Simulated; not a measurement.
Sn:
```
CELL_PARAMETERS angstrom
      6.49973     0.00000     0.00000
      0.00000     6.49973     0.00000
      0.00000     0.00000    33.00000
ATOMIC_POSITIONS crystal
  Sn 0.50000 0.50000 0.55129
  Sn 0.50000 0.50000 0.44871
  Sn 0.22667 0.77333 0.50000
  Sn 0.22667 0.22667 0.50000
  Sn 0.77333 0.77333 0.50000
  Sn 0.77333 0.22667 0.50000
```
Free-standing layer in the xy plane with vacuum along z and no interaction between images.

Relaxed with PBE. Special points in fractions of this cell's reciprocal vectors: M (0.500, 0.500, 0.000); Γ (0.000, 0.000, 0.000); X (0.000, 0.500, 0.000).

Question: List the band energies nearest the Fermi level at these points for DFT-PBE with PAW potentials.

Answer: In eV from the Fermi level; about four levels below and three above (degenerate sets whole), none deeper than 8.9 eV; points with the same levels are listed once.

```csv
k,below,above
M,-0.98 -0.98 -0.71 -0.41,0.09 0.13 1.24
Γ,-2.19 -2.19 -1.23 -1.23 -0.67,1.24 1.68 2.38
X,-2.16 -1.96 -0.88 -0.80,0.29 0.55 0.91
```

Space group P4/mmm. The layer was typed in or built on a layer type; whether it exists free-standing was not checked. Symmetry was held in the PBE relaxation; whether a distortion lowers the energy is not shown. Scalar-relativistic: spin–orbit coupling is off unless named, which matters more the heavier the elements.

Potentials: the later of the program's two PAW sets.
